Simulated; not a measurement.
Input file for the program:

Input:
```yaml
crystal:
  lattice:
    - [6.8634591988, 0.0, 0.0]
    - [-3.4317295994, 5.943930024, 0.0]
    - [0.0, 0.0, 4.2106]
  atoms:
    - { symbol: Y, position: [0.0, 0.66407, 0.0] }
    - { symbol: Y, position: [0.66407, 0.0, 0.0] }
    - { symbol: Y, position: [0.33593, 0.33593, 0.0] }
    - { symbol: Si, position: [0.6666666667, 0.3333333333, 0.5] }
    - { symbol: Si, position: [0.3333333333, 0.6666666667, 0.5] }
    - { symbol: Si, position: [0.0, 0.31773, 0.5] }
    - { symbol: Si, position: [0.31773, 0.0, 0.5] }
    - { symbol: Si, position: [0.68227, 0.68227, 0.5] }
kpoints:
  mp_grid: { grid: [4, 4, 6] }
basis: { xc_grid: 2 }
hamiltonian:
  xc: pbesol
  pseudopotentials: { paw: { folder: ./paw }, kind: paw }
scf:
  occupations: { method: gaussian, width: 0.05 }
relax:
  f_tol: 0.02
  max_steps: 150
  cell: {}
output: { eigenvalues: true }
```

Output (shortened):

```
Pseudopotential: Y, paw, valence charge 11
Pseudopotential: Si, paw, valence charge 4
Functional definition: PBEsol
Crystal: 8 atoms, lattice volume = 171.775 Å³
Basis set: ecut = 420 eV, 3291 PW (Γ), exchange–correlation on 96×96×60 points (8 copies of the dense FFT grid, shifted against one another)
Bands: 35, of which v1, the nominal top of the filled ones, is band 27 counted from 1 (26 counted from 0)
Symmetry: 12 space group operations
Space group: P-62m (ITA 189), of the structure as read, at distance tolerance 5.6e-5 Å
k-points: 16 of 96 (time reversal used)
SCF 1 converged in 8 iterations: F = -14498.201969 eV  dr2 = 7.54e-9
relax step   1: F+E_penalty+E_count = -14498.20196930 eV  Δ(F+E_penalty+E_count) = +0.000e0 eV  max|allowed force component| = 6.456e-1 eV/Å  Δτ_max = 0.0000 Å  P = -6.201 GPa  Ω = 171.775 Å³  (8 SCF iters, dr2 threshold 1.00e-7 eV, accepted)
Crystal: 8 atoms, lattice volume = 153.713 Å³
Basis set: ecut = 420 eV, 2965 PW (Γ), exchange–correlation on 96×96×60 points (8 copies of the dense FFT grid, shifted against one another)
SCF 2 converged in 6 iterations: F = -14498.778436 eV  dr2 = 3.87e-8
relax step   2: F+E_penalty+E_count = -14498.77843584 eV  Δ(F+E_penalty+E_count) = -5.765e-1 eV  max|allowed force component| = 4.412e-1 eV/Å  Δτ_max = 0.1315 Å  P = +1.294 GPa  Ω = 153.713 Å³  energy of the carried Pulay correction = +4.498e-4 eV  (6 SCF …
Crystal: 8 atoms, lattice volume = 152.658 Å³
Basis set: ecut = 420 eV, 2941 PW (Γ), exchange–correlation on 96×96×60 points (8 copies of the dense FFT grid, shifted against one another)
SCF 3 converged in 5 iterations: F = -14498.868127 eV  dr2 = 3.26e-7
relax step   3: F+E_penalty+E_count = -14498.86812655 eV  Δ(F+E_penalty+E_count) = -8.969e-2 eV  max|allowed force component| = 3.753e-1 eV/Å  Δτ_max = 0.1010 Å  P = +1.062 GPa  Ω = 152.658 Å³  energy of the carried Pulay correction = +4.777e-4 eV  (5 SCF …
Crystal: 8 atoms, lattice volume = 154.802 Å³
Basis set: ecut = 420 eV, 2989 PW (Γ), exchange–correlation on 96×96×60 points (8 copies of the dense FFT grid, shifted against one another)
SCF 4 converged in 5 iterations: F = -14498.882918 eV  dr2 = 4.88e-7
relax step   4: F+E_penalty+E_count = -14498.88291802 eV  Δ(F+E_penalty+E_count) = -1.479e-2 eV  max|allowed force component| = 2.023e-1 eV/Å  Δτ_max = 0.1746 Å  P = -1.888 GPa  Ω = 154.802 Å³  energy of the carried Pulay correction = +4.213e-4 eV  (5 SCF …
Crystal: 8 atoms, lattice volume = 152.009 Å³
SCF 5 converged in 5 iterations: F = -14498.942894 eV  dr2 = 1.21e-7
relax step   5: F+E_penalty+E_count = -14498.94289442 eV  Δ(F+E_penalty+E_count) = -5.998e-2 eV  max|allowed force component| = 3.649e-2 eV/Å  Δτ_max = 0.0318 Å  P = -0.090 GPa  Ω = 152.009 Å³  energy of the carried Pulay correction = +4.949e-4 eV  (5 SCF …
Crystal: 8 atoms, lattice volume = 151.929 Å³
SCF 6 converged in 5 iterations: F = -14498.944272 eV  dr2 = 1.04e-8
relax step   6: F+E_penalty+E_count = -14498.94427250 eV  Δ(F+E_penalty+E_count) = -1.378e-3 eV  max|allowed force component| = 9.367e-3 eV/Å  Δτ_max = 0.0063 Å  P = +0.005 GPa  Ω = 151.929 Å³  energy of the carried Pulay correction = +4.970e-4 eV  (5 SCF …
Crystal: 8 atoms, lattice volume = 151.926 Å³
SCF 7 converged in 4 iterations: F = -14498.944332 eV  dr2 = 1.84e-8
relax step   7: F+E_penalty+E_count = -14498.94433170 eV  Δ(F+E_penalty+E_count) = -5.920e-5 eV  max|allowed force component| = 1.297e-3 eV/Å  Δτ_max = 0.0016 Å  P = -0.007 GPa  Ω = 151.926 Å³  energy of the carried Pulay correction = +4.971e-4 eV  (4 SCF …
Crystal: 8 atoms, lattice volume = 151.926 Å³
Basis set: ecut = 420 eV, 2941 PW (Γ), exchange–correlation on 90×90×60 points (8 copies of the dense FFT grid, shifted against one another)
SCF 8 converged in 5 iterations: F = -14498.943616 eV  dr2 = 1.22e-11
relax step   8: F+E_penalty+E_count = -14498.94361630 eV  Δ(F+E_penalty+E_count) = +7.154e-4 eV  max|allowed force component| = 1.291e-3 eV/Å  Δτ_max = 0.0000 Å  P = -0.003 GPa  Ω = 151.926 Å³  stress off target by 7.64e-3 GPa  SCF on the basis re-selected at …
SCF converged after 5 iterations
Stability not checked: this state was not tested for a lower state beside it, because too few of the mixer's solves of this state at the end of the SCF gave a …
Free energy (F): -14498.943616 eV
Harris-Foulkes:  -14498.943616 eV  (|F-HF|=9.09e-12)
Internal energy: -14498.936135 eV  (E = F + TS)
E sigma→0 (E₀):  -14498.939876 eV
Entropy (-TS):   -0.007481 eV (-0.935 meV/atom)
Fermi energy:    11.064073 eV
--- Per-component energies (eV) ---
  E_band       = -193.394541
  E_kinetic    = 1163.705123
  E_local      = -1729.659312  (includes V_loc(G=0)·N_el)
  E_nonlocal   = 197.011189
  E_hartree    = 583.029841
  E_xc         = -819.952807
  E_vxc        = -865.231945  (∫ρ·V_xc dr)
  E_paw        = -10779.197750  (= ΣΔE_a)
  E_vpaw       = -125.279556  (= ΣTr[D̂ρ^β])
  E_aug_tail   = 0.000251  (compensation charges beyond the density's cutoff)
  E_ewald      = -3114.476794
  E_core_change = 0.604123  (= ΣΔE_core)
  E_smearing   = -0.007481  (= −TS)
  E_closure    = 0.000000  (closes the sum)
  Σ components = -14498.943616   (vs F -14498.943616, Δ=0.00e0)
--- Forces (eV/Å), atoms counted from 1 ---
  atom   1  Y      0.00061263    -0.00106111     0.00000000
  atom   2  Y     -0.00122527     0.00000000     0.00000000
  atom   3  Y      0.00061263     0.00106111     0.00000000
  atom   4  Si     0.00000000     0.00000000     0.00000000
  atom   5  Si     0.00000000     0.00000000     0.00000000
  atom   6  Si    -0.00064556     0.00111815     0.00000000
  atom   7  Si     0.00129113     0.00000000     0.00000000
  atom   8  Si    -0.00064556    -0.00111815     0.00000000
  max |Σ_I F_I| component: 8.37e-17 eV/Å
--- Stress (GPa, compression-positive) ---
       -0.001128       0.000000       0.000000
        0.000000      -0.001128       0.000000
        0.000000       0.000000      -0.007640
  P = ⅓ Tr σ = -0.0033 GPa (-0.033 kbar)
--- Band table (eV; the first three rows and the last of 16) ---
  k-point 0: bands = ["-30.9694", "-30.9341", "-30.9341", "-11.2423", "-11.1602", "-11.1602", "-11.1419", "-11.0775", "-11.0665", "-11.0665", "-10.8975", "-10.8975", "-0.4726", "3.1158", "3.3323", "3.3323", "4.7899", "5.5084", "5.5084", "8.9442", "9.0769", …
  k-point 1: bands = ["-30.9681", "-30.9331", "-30.9331", "-11.2350", "-11.1837", "-11.1542", "-11.1542", "-11.0951", "-11.0951", "-11.0729", "-10.8950", "-10.8950", "-0.2393", "3.0075", "3.2714", "3.2714", "4.7567", "5.7973", "5.7973", "7.5738", "8.8521", …
  k-point 2: bands = ["-30.9657", "-30.9310", "-30.9310", "-11.2655", "-11.2203", "-11.1514", "-11.1514", "-11.1421", "-11.1421", "-11.0636", "-10.8899", "-10.8899", "0.3000", "2.7996", "3.1487", "3.1487", "4.6882", "6.0990", "6.4665", "6.4665", "8.7606", …
  k-point 15: bands = ["-30.9508", "-30.9399", "-30.9337", "-11.2531", "-11.2192", "-11.2133", "-11.1975", "-11.1714", "-11.0650", "-10.9891", "-10.9483", "-10.9280", "1.0593", "1.5305", "2.1852", "4.8042", "5.6581", "6.4909", "7.2180", "7.4824", "7.6273", …
--- Relaxed structure (7 steps of the walk, 7 accepted, 1 SCFs on fresh bases) ---
  F+E_penalty+E_count = -14498.94361630 eV   max|allowed force component| = 1.291e-3 eV/Å   (the final SCF, on the basis selected at the relaxed cell)
  cell:  # Å, volume = 151.9265 Å³
    - [6.496602906643151, 0.0, 8.419280024873398e-18]
    - [-3.2483014533215755, 5.626223155452792, -4.2096400124366996e-18]
    - [5.1650661052849856e-18, 0.0, 4.156522590631755]
  atoms:
    - { symbol: Y, position: [0.0, 0.6465025116406001, -2.6493401939358606e-19] }
    - { symbol: Y, position: [0.6465025116406001, 5.700154233541072e-19, 5.298680387871719e-19] }
    - { symbol: Y, position: [0.35349748835939976, 0.35349748835939987, -2.6493401939358673e-19] }
    - { symbol: Si, position: [0.6666666666666666, 0.33333333333333326, 0.5] }
    - { symbol: Si, position: [0.3333333333333333, 0.6666666666666667, 0.5] }
    - { symbol: Si, position: [-3.975205333854874e-19, 0.2624597026216406, 0.5] }
    - { symbol: Si, position: [0.2624597026216406, 5.700154233541072e-19, 0.5] }
    - { symbol: Si, position: [0.7375402973783595, 0.7375402973783596, 0.5] }
```

Cost: roughly 50 core-seconds on shared cores.

The start of the workflow was typed in or built on a structure type; neither database checked (COD, Materials Project) lists it. Whether it is the stable phase at ambient conditions was not checked. Symmetry was held in the PBEsol relaxation; whether a distortion lowers the energy is not shown. No spin polarisation was allowed. Scalar-relativistic: spin–orbit coupling is off unless named, which matters more the heavier the elements.

Potentials: the earlier of the program's two PAW sets. The files were generated under PBE; for other functionals the program regenerates the frozen cores, and for LDA and PBEsol the local potential too.

The program is a plane-wave DFT code.
